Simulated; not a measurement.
Does relaxation matter for the field gradients of PbS with Te replacing S?

Start: a supercell of PbS (rock salt type, Fm-3m) built from an entry of the Crystallography Open Database (COD) (the entry's cell lengths or inner coordinates differ somewhat from later room-temperature determinations), with all atoms left at the host's positions.

Space group Fm-3m (No. 225); a = 17.7945 Å.

| site | Wyckoff | site symmetry | x | y | z |
| --- | --- | --- | --- | --- | --- |
| Pb1 | 32f | .3m | 0.3333 | 0.8333 | 0.8333 |
| Pb2 | 24e | 4m.m | 0.5000 | 0.0000 | 0.8333 |
| Pb6 | 48h | m.m2 | 0.8333 | 0.1667 | 0.0000 |
| Pb27 | 4a | m-3m | 0.0000 | 0.5000 | 0.5000 |
| Te | 4b | m-3m | 0.5000 | 0.0000 | 0.0000 |
| S29 | 48i | m.m2 | 0.6667 | 0.1667 | 0.0000 |
| S32 | 32f | .3m | 0.8333 | 0.1667 | 0.1667 |
| S42 | 24e | 4m.m | 0.0000 | 0.5000 | 0.3333 |

One atom of each set is listed; the run and its k-mesh use a cell of 54 atoms with edges of 12.58, 12.58, 12.58 Å.

Method: Kohn–Sham DFT, PBE, plane waves and PAW, scalar-relativistic, 420 eV cutoff, Γ-centred 2×2×2 k-points, Fermi–Dirac smearing 0.01 eV.

The largest force at the start is 1.1 eV/Å. Relaxing the ions at fixed cell moves them by 0.139 Å at most (atom 5, Pb) and 0.050 Å rms.

```
site  moved (Å)             first shell before                   first shell after  V_zz before (10²¹ V/m²)  η before
 Pb1      0.002                  6 S at 2.97 Å                  6 S at 2.96–2.97 Å                   -0.052      0.00
 Pb2      0.139  5 S at 2.97 Å, 1 Te at 2.97 Å  5 S at 2.88–2.98 Å, 1 Te at 3.10 Å                   -12.22      0.00
 Pb6      0.004                  6 S at 2.97 Å                  6 S at 2.96–2.97 Å                     0.21      0.18
  Te      0.000                 6 Pb at 2.97 Å                      6 Pb at 3.10 Å                     0.00         –
 S29      0.010                 6 Pb at 2.97 Å                 6 Pb at 2.96–2.98 Å                     0.26      0.19
 S32      0.001                 6 Pb at 2.97 Å                      6 Pb at 2.97 Å                   -0.021      0.00
 S42      0.055                 6 Pb at 2.97 Å                 6 Pb at 2.88–2.97 Å                    -0.29      0.00
```

Question: What are V_zz and η after the relaxation?

Answer: 

```json
{"site": "Pb1", "V_zz after": "0.22", "η after": "0.00", "change of V_zz": "+0.27"}
{"site": "Pb2", "V_zz after": "-14.60", "η after": "0.00", "change of V_zz": "-2.38"}
{"site": "Pb6", "V_zz after": "-0.64", "η after": "0.12", "change of V_zz": "–"}
{"site": "Te", "V_zz after": "0.00", "η after": "–", "change of V_zz": "0.00"}
{"site": "S29", "V_zz after": "0.81", "η after": "0.90", "change of V_zz": "–"}
{"site": "S32", "V_zz after": "-0.11", "η after": "0.00", "change of V_zz": "-0.09"}
{"site": "S42", "V_zz after": "0.10", "η after": "0.00", "change of V_zz": "+0.39"}
```

The largest change of V_zz along a kept axis is on Pb2, from -12.22 to -14.60. In per cent, |V_zz| changes by +19 on Pb (all sites that start above 0.5). V_zz changes sign on S42 (same axis), Pb1 (same axis). On S29, Pb6 the largest principal value lies along another axis in the second run, so the two V_zz can't be compared directly. Other sites without a gradient aren't listed.

The defect repeats with the cell of 54 atoms, so it feels its images: sites between two images don't show the values beside a lone defect, and zeros or small values of η there can come from the images' arrangement. Spin–orbit coupling is left out, which by the program's warning shifts gradients at and beside heavy atoms such as Pb by some per cent, and by up to a factor of two. With a gap of 0.3 eV on this mesh, small gradients can still move by 0.1 × 10²¹ V/m² or more as the k-mesh gets denser.
Before: The neighbours have not yet relaxed around the defect (largest force 1.1 eV/Å), so a real crystal will differ.
After: The relaxation keeps the site symmetry m-3m of the start, so the impurity can't leave its site; a start off the site could end lower.

Timing: of two timed runs behind this (inputs of 54 atoms), the shorter needed 57 s of wall time and the longer 2.4 min, on 4 threads of Arm Neoverse V2. Launch command: `dft run input.yaml --threads 4 --pin off --max-ram 8192MiB --backend cpu --events-out ev --progress --plain --runs-dir out`. The machines were shared, and the program was a development build.
